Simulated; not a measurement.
According to plane-wave PAW PBEsol, Al$_{3}$SiCN$_{3}$ in the trigonal phase (P3m1; Pearson symbol hP8) relaxes to a = 3.126 Å, c = 9.986 Å. Al on 1c has 4 nearest neighbours from 1.92 Å (tetrahedral); N on 1c has 4 nearest neighbours from 1.87 Å (tetrahedral); Al on 1a has 4 nearest neighbours from 1.87 Å (tetrahedral); N on 1a has 4 nearest neighbours from 1.87 Å (tetrahedral). Against the elements it lies at -0.91 eV/atom, with no fitted shifts.

The Kohn–Sham gap is 0.38 eV (smallest direct gap 0.38 eV). The valence maximum lies at A and the conduction minimum at Γ. HSE06 on the same cell gives 1.41 eV. Electrons at the band edge weigh 0.25, 0.25, 0.48 mₑ (principal values).

The bulk modulus is 192 GPa. The relaxed-ion elastic constants in GPa are C11 = 364, C12 = 140, C13 = 99.2, C14 = 2.6, C33 = 336, C44 = 107. The elastic constants imply a Debye temperature near 896 K. Perturbation theory gives ε∞ = 5.45 (xx = yy), 5.66 (zz). Letting the ions move raises it to ε0 = 10.8 (xx = yy), 11.7 (zz). Born charges are Al +2.40 to +2.75, N -2.73 to -2.71, Si +2.97, C -2.65 e. The phonon dispersion is stable (no imaginary branch). Without the LO–TO term the highest mode at Γ lies at 1039 cm⁻¹.

The start of the workflow was typed in or built on a structure type; neither database checked (COD, Materials Project) lists it. Whether it is the stable phase at ambient conditions was not checked. The PBEsol relaxation kept the symmetry of its start. The references are the lowest solids computed at this level, not always the standard phases (solids in place of the gases).

Potentials: the earlier of the program's two PAW sets. The files were generated under PBE; for other functionals the program regenerates the frozen cores, and for LDA and PBEsol the local potential too.
